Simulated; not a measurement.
Polymorphs of GdYO3

Theory: DFT PBE, scalar-relativistic, plane waves, PAW. Settings: cutoff 420 eV, Γ-centred meshes spaced at most about 0.3 Å⁻¹, and about 0.25 Å⁻¹ or finer for metals (2π included), Gaussian smearing. Spin is collinear.

Energies over the elements count from the elements' standard structures at the same level (O₂ as a molecule), with no fitted energy shifts.

All energies are static (0 K, no zero-point motion). Only the structures computed here compete, so a lower one can exist. Kohn–Sham gaps at this level usually fall short of measured ones. In such compounds of Gd a zero gap at this level may well be an artefact, since no Hubbard U is applied. Another magnetic order may lie lower.

Invented guesses were relaxed alike, and ends that match in structure, energy and magnetic state were merged. ΔE counts from the first row. Coordination counts O atoms around Gd and Y (those within 1.25 times the shortest such distance or 1.15 times the sum of covalent radii; the shortest distance is added where it is long for a bond). The ends were matched against large subsets of the Crystallography Open Database and the Materials Project, so a missing match doesn't prove that a structure is unreported.

```csv
#,reached from,type and space group,atoms,Å³/atom,coordination,ΔE (meV/atom),gap on mesh (eV),moments,in databases
1,RbNbO3 type (P4mm),P4mm (No. 99),5,16.8,"Gd 5, Y 4",0,1.81,"parallel, 6.7 μB",no match
2,CsIO3 type (Pm-3m),"cubic perovskite, Pm-3m (No. 221)",5,15.8,"Gd 12, Y 6",411,0.28,"parallel, 6.9 μB",no match
3,Sr3BiP type (Pm-3m),"cubic perovskite, Pm-3m (No. 221)",5,16.4,"Gd 6, Y 12 from 3.1 Å",655,0.16,"parallel, 6.7 μB",no match
4,random cell,P6/mmm (No. 191),5,24.6,"Gd 6, Y 12 from 4.2 Å",2734,0.00,"parallel, 6.7 μB",no match
```

The lowest: Space group P4mm (No. 99), tetragonal, a = 3.860 Å, c = 5.651 Å. Y has 4 O at 2.26 Å, 4 O at 2.99 Å and 4 Gd at 3.54 Å; Gd has 5 O at 2.17–2.22 Å, 1 O at 3.48 Å and 4 Y at 3.54 Å; around O on a site of symmetry 4mm lies 1 Gd at 2.17 Å; around O on a site of symmetry 2mm lie 2 Gd at 2.22 Å and 2 Y at 2.26 Å. Its energy over the elements is −3.141 eV/atom. A negative formation energy is needed for stability but isn't enough: competing phases decide. An observed structure of this formula, if there is one, may be missing.

```cif
data_structure
_symmetry_space_group_name_H-M 'P4mm'
_symmetry_Int_Tables_number 99
_cell_length_a 3.8604
_cell_length_b 3.8604
_cell_length_c 5.6512
_cell_angle_alpha 90.000
_cell_angle_beta 90.000
_cell_angle_gamma 90.000
_cell_volume 84.22
loop_
_atom_site_label
_atom_site_type_symbol
_atom_site_symmetry_multiplicity
_atom_site_Wyckoff_symbol
_atom_site_fract_x
_atom_site_fract_y
_atom_site_fract_z
_atom_site_occupancy
Y1 Y 1 a 0.00000 0.00000 0.16540 1
Gd1 Gd 1 b 0.50000 0.50000 0.56514 1
O1 O 1 b 0.50000 0.50000 0.94876 1
O2 O 2 c 0.50000 0.00000 0.37255 1
```

The second: Space group Pm-3m (No. 221), cubic, a = 4.291 Å. Y has 6 O at 2.15 Å and 8 Gd at 3.72 Å; around Gd lie 12 O at 3.03 Å and 8 Y at 3.72 Å; around O lie 2 Y at 2.15 Å, 4 Gd at 3.03 Å and 8 O at 3.03 Å. Counting O atoms around Gd and Y, the first has Gd 5, Y 4 and the second has Gd 12, Y 6. Cells relaxed within their symmetry can be saddle points.

```
CELL_PARAMETERS angstrom
4.29080 0.00000 0.00000
0.00000 4.29080 0.00000
0.00000 0.00000 4.29080
ATOMIC_POSITIONS crystal
Y 0.00000 0.00000 0.00000
Gd 0.50000 0.50000 0.50000
O 0.00000 0.00000 0.50000
O 0.50000 0.00000 0.00000
O 0.00000 0.50000 0.00000
```

Some structure types and database cells were kept out of the candidates from the start, so a known form may be missing.
